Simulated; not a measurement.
According to DFT-PBEsol with PAW potentials, AlBW in the orthorhombic phase (Cmcm; W on 4c, Al on 4c, B on 4c) relaxes to a = 3.192 Å, b = 13.916 Å, c = 3.102 Å. Against the elements it lies at -0.34 eV/atom, with no fitted shifts.

Electronic character: metallic (no gap). Gap from PBEsol with spin–orbit coupling: none (metallic).

The bulk modulus is 235 GPa.

The measured cell (COD 4343329, doi:10.1021/acs.inorgchem.5b00049; 293 K, pressure taken as ambient) has 11.51 Å³ per atom; the computed volume differs by -0.2 %, which includes thermal expansion and zero-point motion.

The workflow started from an entry of the Crystallography Open Database (COD, 293 K). Its standing as an ambient phase is unchecked. Symmetry was held in the PBEsol relaxation; whether a distortion lowers the energy is not shown. No spin polarisation was allowed. The references are the lowest solids computed at this level, not always the standard phases. Scalar-relativistic: spin–orbit coupling is off unless named, which matters more the heavier the elements.

Potentials: the later of the program's two PAW sets.
